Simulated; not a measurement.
## TlF and its competing phases

Computed with DFT PBE, scalar-relativistic, plane waves, PAW. Settings: cutoff 420 eV, Γ-centred meshes spaced at most about 0.3 Å⁻¹ (2π included), Gaussian smearing. No spin polarisation.

The zero of energy is the elements' standard structures at the same level (F₂ as a molecule); no fitted shifts are applied.

These are static total energies at zero pressure. Weakly bound directions are ill-defined at this level, which has no dispersion term (Pbcm), and this can change margins and order among such cells. These runs have no spin–orbit coupling, which can matter for Tl.

The competitors are the elements and 3 reference phases of this chemical system (from databases or known types: Tl3F, TlF, TlF3), relaxed at the same level; other known phases may be missing.

The candidate was reached from: ordered vacancies on the anion sites of fluorite.

```cif
data_structure
_symmetry_space_group_name_H-M 'F-43m'
_symmetry_Int_Tables_number 216
_cell_length_a 6.1596
_cell_length_b 6.1596
_cell_length_c 6.1596
_cell_angle_alpha 90.000
_cell_angle_beta 90.000
_cell_angle_gamma 90.000
_cell_volume 233.70
loop_
_atom_site_label
_atom_site_type_symbol
_atom_site_symmetry_multiplicity
_atom_site_Wyckoff_symbol
_atom_site_fract_x
_atom_site_fract_y
_atom_site_fract_z
_atom_site_occupancy
Tl1 Tl 4 a 0.00000 0.00000 0.00000 1
F1 F 4 c 0.25000 0.25000 0.25000 1
```

**Question.** Is it stable, and against what?

**Answer.** Not the lowest form: another structure of the same formula lies lower. Its formation energy is -1.676 eV/atom. The lowest competing phase at this composition is this:

```
phase    space group             source  share of atoms  ΔE_f (eV/atom)
  TlF  Pbcm (No. 57)  Materials Project          1.0000          -1.731
```

The candidate lies 55 meV/atom above this phase. The candidate matches no cell in the subsets of the Crystallography Open Database and the Materials Project at hand. Checks: imaginary modes on a 4×4×4 q mesh (to 30i cm⁻¹). So it is a saddle point, neither stable nor metastable. It has the zinc blende type.
